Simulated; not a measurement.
Input:

Input:
```yaml
crystal:
  lattice:
    - [0.0, 2.5888796501, 2.5888796501]
    - [2.5888796501, 0.0, 2.5888796501]
    - [2.5888796501, 2.5888796501, 0.0]
  atoms:
    - { symbol: Yb, position: [0.0, 0.0, 0.0] }
kpoints:
  mp_grid: { grid: [14, 14, 14] }
hamiltonian:
  xc: r2scan
  dispersion: d4
  pseudopotentials: { kind: paw }
scf:
  occupations: { method: gaussian, width: 0.1 }
relax:
  f_tol: 0.002
  max_steps: 60
  cell: { stress_tol: 0.008 }
output: { eigenvalues: true }
```

Output (shortened):

```
Pseudopotential: Yb, paw, valence charge 24
Functional definition: r2SCAN
Crystal: 1 atoms, lattice volume = 34.703 Å³
Basis set: ecut = 500 eV, 893 PW (Γ), exchange–correlation on 108×108×108 points (64 copies of the dense FFT grid, shifted against one another)
Bands: 16, of which v1, the nominal top of the filled ones, is band 12 counted from 1 (11 counted from 0)
Symmetry: 48 space group operations
Space group: Fm-3m (ITA 225), of the structure as read, at distance tolerance 3.3e-5 Å
k-points: 104 of 2744
SCF iter   1: F=—  HF=-13805.968147 eV  |F-HF|=—  |Δ(HF+E_count)|=         —  Δρ=3.84e-2  dr2=4.34e-1  dr2_τ=1.38e-3  ethr=1.77e-3  ⟨swp⟩=5.4  Hψ=8857  notcnv=0
preconditioner: auto → none
SCF iter   2: F=—  HF=-13808.772426 eV  |F-HF|=—  |Δ(HF+E_count)|=    2.80e0  Δρ=4.40e-1  dr2=5.48e1  dr2_τ=4.92e-2  ethr=1.77e-3  ⟨swp⟩=5.6  Hψ=5369  notcnv=0  defer=124  recentre
SCF iter   3: F=—  HF=-13805.949566 eV  |F-HF|=—  |Δ(HF+E_count)|=    2.82e0  Δρ=3.15e-2  dr2=2.91e-1  dr2_τ=1.14e-3  ethr=1.77e-3  ⟨swp⟩=3.6  Hψ=4614  notcnv=0
SCF iter   4: F=—  HF=-13805.907467 eV  |F-HF|=—  |Δ(HF+E_count)|=   4.21e-2  Δρ=1.83e-2  dr2=1.01e-1  dr2_τ=2.20e-4  ethr=1.21e-3  ⟨swp⟩=2.4  Hψ=3176  notcnv=0
SCF iter   5: F=—  HF=-13805.900088 eV  |F-HF|=—  |Δ(HF+E_count)|=   7.38e-3  Δρ=8.08e-3  dr2=1.72e-2  dr2_τ=1.07e-4  ethr=4.21e-4  ⟨swp⟩=2.6  Hψ=3611  notcnv=0
SCF iter   6: F=—  HF=-13805.899717 eV  |F-HF|=—  |Δ(HF+E_count)|=   3.72e-4  Δρ=5.96e-3  dr2=1.13e-2  dr2_τ=5.05e-5  ethr=7.18e-5  ⟨swp⟩=2.0  Hψ=2583  notcnv=0
SCF iter   7: F=—  HF=-13805.899587 eV  |F-HF|=—  |Δ(HF+E_count)|=   1.29e-4  Δρ=5.96e-3  dr2=1.05e-2  dr2_τ=1.86e-5  ethr=4.70e-5  ⟨swp⟩=1.0  Hψ=2312  notcnv=0
SCF iter   8: F=—  HF=-13805.899286 eV  |F-HF|=—  |Δ(HF+E_count)|=   3.02e-4  Δρ=5.09e-3  dr2=7.43e-3  dr2_τ=2.65e-6  ethr=4.36e-5  ⟨swp⟩=1.0  Hψ=1664  notcnv=0
SCF iter  15: F=-13805.898571 eV  HF=-13805.898571 eV  |F-HF|=2.79e-9  |Δ(HF+E_count)|=   2.18e-8  Δρ=3.17e-6  dr2=2.95e-9  dr2_τ=2.02e-12  ethr=4.17e-10  ⟨swp⟩=3.8  Hψ=7261  notcnv=0
SCF 1 converged in 15 iterations: F = -13805.898571 eV  dr2 = 2.95e-9
relax step   1: F+E_penalty+E_count = -13805.89857127 eV  Δ(F+E_penalty+E_count) = +0.000e0 eV  max|allowed force component| = 0.000e0 eV/Å  Δτ_max = 0.0000 Å  P = -0.015 GPa  Ω = 34.703 Å³  (15 SCF iters, dr2 threshold 1.00e-7 eV, accepted)
Crystal: 1 atoms, lattice volume = 34.691 Å³
iter 1 solved again at ethr=1.64e-8 eV; its pass at ethr=3.10e-3 eV (dr2=3.94e-6 eV) is discarded
SCF iter   1: F=—  HF=-13805.898571 eV  |F-HF|=—  |Δ(HF+E_count)|=         —  Δρ=9.56e-5  dr2=2.46e-6  dr2_τ=1.14e-6  ethr=1.64e-8  ⟨swp⟩=2.0  Hψ=9687  notcnv=0
preconditioner: auto → Kerker (q_TF=auto, 2.566 Å⁻¹)
SCF iter   2: F=—  HF=-13805.898577 eV  |F-HF|=—  |Δ(HF+E_count)|=   5.92e-6  Δρ=3.02e-4  dr2=2.55e-5  dr2_τ=6.04e-8  ethr=1.03e-8  ⟨swp⟩=2.0  Hψ=2917  notcnv=0  recentre
SCF iter   3: F=—  HF=-13805.898573 eV  |F-HF|=—  |Δ(HF+E_count)|=   3.41e-6  Δρ=1.45e-5  dr2=5.40e-8  dr2_τ=2.78e-9  ethr=1.03e-8  ⟨swp⟩=2.4  Hψ=2985  notcnv=0
SCF iter   4: F=—  HF=-13805.898573 eV  |F-HF|=—  |Δ(HF+E_count)|=   1.89e-9  Δρ=6.01e-6  dr2=9.96e-9  dr2_τ=1.27e-9  ethr=2.25e-10  ⟨swp⟩=1.9  Hψ=1962  notcnv=0
SCF iter   5: F=—  HF=-13805.898573 eV  |F-HF|=—  |Δ(HF+E_count)|=   1.15e-9  Δρ=4.14e-6  dr2=3.99e-9  dr2_τ=4.57e-10  ethr=4.15e-11  ⟨swp⟩=2.0  Hψ=2909  notcnv=0
SCF iter   6: F=—  HF=-13805.898573 eV  |F-HF|=—  |Δ(HF+E_count)|=  2.91e-11  Δρ=2.39e-6  dr2=1.84e-9  dr2_τ=3.98e-11  ethr=1.66e-11  ⟨swp⟩=1.0  Hψ=1664  notcnv=0
SCF iter   7: F=—  HF=-13805.898573 eV  |F-HF|=—  |Δ(HF+E_count)|=  1.78e-10  Δρ=1.89e-6  dr2=1.13e-9  dr2_τ=7.04e-11  ethr=7.66e-12  ⟨swp⟩=1.0  Hψ=1664  notcnv=0
SCF iter   8: F=-13805.898573 eV  HF=-13805.898573 eV  |F-HF|=1.46e-11  |Δ(HF+E_count)|=  2.18e-11  Δρ=5.38e-7  dr2=7.89e-11  dr2_τ=2.94e-11  ethr=2.33e-12  ⟨swp⟩=4.0  Hψ=7271  notcnv=0
SCF 2 converged in 8 iterations: F = -13805.898573 eV  dr2 = 7.89e-11
relax step   2: F+E_penalty+E_count = -13805.89857347 eV  Δ(F+E_penalty+E_count) = -2.199e-6 eV  max|allowed force component| = 0.000e0 eV/Å  Δτ_max = 0.0000 Å  P = -0.007 GPa  Ω = 34.691 Å³  energy of the carried Pulay correction = +1.353e-6 eV  (8 SCF …
Crystal: 1 atoms, lattice volume = 34.691 Å³
iter 1 solved again at ethr=4.43e-8 eV; its pass at ethr=3.10e-3 eV (dr2=1.06e-5 eV) is discarded
SCF iter   1: F=—  HF=-13805.898572 eV  |F-HF|=—  |Δ(HF+E_count)|=         —  Δρ=1.29e-6  dr2=3.45e-10  dr2_τ=2.24e-11  ethr=4.43e-8  ⟨swp⟩=4.4  Hψ=15000  notcnv=0
preconditioner: auto → Kerker (q_TF=auto, 2.566 Å⁻¹)
SCF iter   2: F=—  HF=-13805.898572 eV  |F-HF|=—  |Δ(HF+E_count)|=   1.86e-7  Δρ=9.28e-6  dr2=2.43e-8  dr2_τ=1.11e-10  ethr=1.44e-12  ⟨swp⟩=4.1  Hψ=4932  notcnv=0
SCF iter   3: F=—  HF=-13805.898572 eV  |F-HF|=—  |Δ(HF+E_count)|=   3.28e-9  Δρ=1.16e-6  dr2=4.17e-10  dr2_τ=3.35e-11  ethr=1.44e-12  ⟨swp⟩=3.1  Hψ=3427  notcnv=0
SCF iter   4: F=—  HF=-13805.898572 eV  |F-HF|=—  |Δ(HF+E_count)|=  6.55e-11  Δρ=1.99e-7  dr2=1.77e-11  dr2_τ=4.39e-12  ethr=1.44e-12  ⟨swp⟩=2.0  Hψ=2397  notcnv=0
SCF iter   5: F=—  HF=-13805.898572 eV  |F-HF|=—  |Δ(HF+E_count)|=  1.46e-11  Δρ=5.69e-8  dr2=1.09e-12  dr2_τ=1.08e-13  ethr=7.36e-14 (applied; sched 1.00e-12)  ⟨swp⟩=2.0  Hψ=2914  notcnv=0
SCF iter   6: F=—  HF=-13805.898572 eV  |F-HF|=—  |Δ(HF+E_count)|=  7.28e-12  Δρ=2.93e-8  dr2=2.25e-13  dr2_τ=4.51e-13  ethr=1.00e-12  ⟨swp⟩=4.0  Hψ=8322  notcnv=0  recentre
SCF iter   7: F=—  HF=-13805.898572 eV  |F-HF|=—  |Δ(HF+E_count)|=  7.28e-12  Δρ=8.33e-8  dr2=1.54e-12  dr2_τ=1.75e-13  ethr=1.00e-12  ⟨swp⟩=5.2  Hψ=6685  notcnv=0
SCF iter   8: F=—  HF=-13805.898572 eV  |F-HF|=—  |Δ(HF+E_count)|=  1.82e-12  Δρ=2.75e-8  dr2=1.40e-13  dr2_τ=5.43e-14  ethr=1.00e-12  ⟨swp⟩=4.0  Hψ=7359  notcnv=0
SCF iter  10: F=-13805.898572 eV  HF=-13805.898572 eV  |F-HF|=3.64e-12  |Δ(HF+E_count)|=  1.82e-12  Δρ=4.56e-10  dr2=5.03e-17  dr2_τ=6.04e-18  ethr=1.00e-12  ⟨swp⟩=5.0  Hψ=6369  notcnv=0
SCF 3 converged in 10 iterations: F = -13805.898572 eV  dr2 = 5.03e-17
relax step   3: F+E_penalty+E_count = -13805.89857197 eV  Δ(F+E_penalty+E_count) = +1.496e-6 eV  max|allowed force component| = 0.000e0 eV/Å  Δτ_max = 0.0000 Å  P = -0.007 GPa  Ω = 34.691 Å³  stress off target by 7.24e-3 GPa  SCF on the basis re-selected at …
basis re-selected at this cell: Δ(F+E_penalty+E_count) = +1.496e-6 eV, ΔP =  0.000 GPa vs the last step
SCF converged after 10 iterations
Free energy (F): -13805.898572 eV
Harris-Foulkes:  -13805.898572 eV  (|F-HF|=3.64e-12)
Internal energy: -13805.894864 eV  (E = F + TS)
E sigma→0 (E₀):  -13805.896718 eV
Entropy (-TS):   -0.003708 eV (-3.708 meV/atom)
Fermi energy:    11.058942 eV
--- Per-component energies (eV) ---
  E_band       = 0.012266
  E_kinetic    = 354.931191
  E_local      = -6215.214157  (includes V_loc(G=0)·N_el)
  E_nonlocal   = 544.960927
  E_hartree    = 2704.780430
  E_xc         = -160.091360
  E_vxc        = -228.304727  (∫ρ·V_xc dr)
  E_paw        = -7363.394032  (= ΣΔE_a)
  E_vpaw       = 119.909024  (= ΣTr[D̂ρ^β])
  E_aug_tail   = 0.000002  (compensation charges beyond the density's cutoff)
  E_vtau       = 14.169148  (kinetic-family band-sum trace: ∫τ·v_τ [+ j·A + Jᵃ·Aᵃ] dr)
  E_ewald      = -3672.656288
  E_disp       = -0.060782  (pairwise vdW)
  E_core_change = 0.849206  (= ΣΔE_core)
  E_smearing   = -0.003708  (= −TS)
  E_closure    =  0.000000  (closes the sum)
  Σ components = -13805.898572   (vs F -13805.898572, Δ=0.00e0)
  [band-id]    e_kinetic+e_local+e_nonlocal+2·e_hartree+e_vxc+e_vpaw+e_augmentation_tail+e_vtau = 0.012266   (vs E_band 0.012266, Δ=1.94e-7)
--- Forces (eV/Å), atoms counted from 1 ---
  atom   1  Yb     0.00000000     0.00000000     0.00000000
  max |Σ_I F_I| component: 0.0 eV/Å
--- Stress (GPa, compression-positive) ---
       -0.007241       0.000000       0.000000
        0.000000      -0.007241       0.000000
        0.000000       0.000000      -0.007241
  P = ⅓ Tr σ = -0.0072 GPa (-0.072 kbar)
--- Band table (eV; the first three rows and the last of 104) ---
  k-point 0: bands = ["-42.1579", "-13.7259", "-13.7259", "-13.7259", "5.5809", "10.5881", "10.6663", "10.6663", "10.6663", "10.7269", "10.7269", "10.7269", "14.2814", "14.2814", "14.2814", "16.5624"]
  k-point 1: bands = ["-42.1569", "-13.7460", "-13.7284", "-13.7284", "5.7091", "10.5894", "10.6638", "10.6694", "10.6694", "10.7199", "10.7199", "10.7271", "14.0926", "14.3468", "14.3468", "16.4754"]
  k-point 2: bands = ["-42.1540", "-13.8018", "-13.7355", "-13.7355", "6.0826", "10.5933", "10.6571", "10.6774", "10.6774", "10.7027", "10.7027", "10.7276", "13.6254", "14.4930", "14.4930", "16.3154"]
  k-point 103: bands = ["-42.1302", "-14.0034", "-13.9533", "-13.8691", "10.5004", "10.5943", "10.6257", "10.6269", "10.6803", "10.6939", "10.7568", "10.9834", "11.7428", "12.1038", "14.5342", "18.6819"]
--- Relaxed structure (2 steps of the walk, 2 accepted, 1 SCFs on fresh bases) ---
  F+E_penalty+E_count = -13805.89857197 eV   max|allowed force component| = 0.000e0 eV/Å   (the final SCF, on the basis selected at the relaxed cell)
  cell:  # Å, volume = 34.6905 Å³
    - [0.0, 2.588572190909018, 2.588572190909018]
    - [2.588572190909018, 0.0, 2.588572190909018]
    - [2.588572190909018, 2.588572190909018, 0.0]
  atoms:
    - { symbol: Yb, position: [0.0, 0.0, 0.0] }
```

Cost: roughly 60 core-seconds on shared cores.

The cell was relaxed with r²SCAN+D4 under the symmetry of its start. No spin polarisation was allowed. The 4f shell is in the valence. No Hubbard U is applied. The pairwise dispersion correction was not fitted to metals. Scalar-relativistic: spin–orbit coupling is off unless named, which matters more the heavier the elements.

Potentials: the later of the program's two PAW sets.

The program is a plane-wave DFT code.
